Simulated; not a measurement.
MgF₂ in space group Pa-3 (No. 205; Mg on 4a, F on 8c), DFT-r²SCAN with PAW potentials: ε∞ = 2.05, cell volume 120.21 Å³. Infrared-active transverse modes:

```tsv
ω_TO (cm⁻¹)	oscillator strength S_xx (e²/amu)
125.6	0.1444
287.3	0.09497
364.7	0.6457
423.5	0.1914
466.6	0.07930
```

Question: Compute the static dielectric constant.

Answer: Each mode adds (4.921e7/V) S/ω²: 3.75, 0.47, 1.99, 0.44, 0.15. So ε0 = 8.84.

The first step of the workflow began from a Materials Project structure, measured or hypothetical; the Crystallography Open Database copy checked does not list it. It is not the phase usual at ambient conditions (space group No. 136). The r²SCAN relaxation kept the symmetry of its start; whether a distortion lowers the energy is not shown.

Potentials: the later of the program's two PAW sets.
